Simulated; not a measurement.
### Question
Monolayer Ti2NOSe (Janus MXene-type, P3m1 in the vacuum cell, 5 atoms) is relaxed with PBE in a plane-wave PAW code. What in-plane lattice and thickness result?

### Answer
a = 3.105 Å; 5.08 Å between the outermost nuclei.

Electronic character: metallic. Work function: 4.90 eV on the Se side, 5.60 eV on the O side. Step of the vacuum level across the layer: 0.70 eV. Gap with spin–orbit coupling: none. Highest zone-centre frequency: 68.4 meV. Dynamical stability at Γ: no clearly imaginary mode.

The layer was typed in or built on a layer type; whether it exists free-standing was not checked. Symmetry was held in the PBE relaxation. The workflow began spin-polarised and lost its moments. The compound may be a true metal, but semilocal functionals without U, or a wrong spin order, can also close a gap. Scalar-relativistic: spin–orbit coupling is off unless named, which matters more the heavier the elements.

Potentials: the later of the program's two PAW sets.
